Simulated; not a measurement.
Crystals of one structure type (fcc (Cu type)), relaxed and computed with DFT-r²SCAN with PAW potentials.

```json
[
 {"crystal": "Li", "a (Å)": "4.377", "spin order and moments (μB)": "not spin-polarised"},
 {"crystal": "Ni", "a (Å)": "3.479", "spin order and moments (μB)": "ferromagnetic; net 0.75 per atom; largest site about 0.8"},
 {"crystal": "Cu", "a (Å)": "3.577", "spin order and moments (μB)": "not spin-polarised"},
 {"crystal": "Sr", "a (Å)": "?", "spin order and moments (μB)": "not spin-polarised"},
 {"crystal": "Rh", "a (Å)": "3.800", "spin order and moments (μB)": "not spin-polarised"},
 {"crystal": "Ag", "a (Å)": "4.104", "spin order and moments (μB)": "not spin-polarised"},
 {"crystal": "Cs", "a (Å)": "7.912", "spin order and moments (μB)": "not spin-polarised"},
 {"crystal": "Ir", "a (Å)": "3.844", "spin order and moments (μB)": "not spin-polarised"}
]
```

Problem. Fill in the missing entries.

Solution. 
- Sr, a (Å): 6.099

Spin orders computed, not proven ground states: Ni, fcc (Cu type) ferromagnetic. Not the usual ambient phase: Li, fcc (Cu type); Cs, fcc (Cu type). All cells were relaxed under the symmetry of their starts (and spin orders); stability against distortions was not tested throughout. Rows with no word on spin ran without spin polarisation. Scalar-relativistic: spin–orbit coupling is off unless named, which matters more the heavier the elements.

Potentials: the later of the program's two PAW sets.
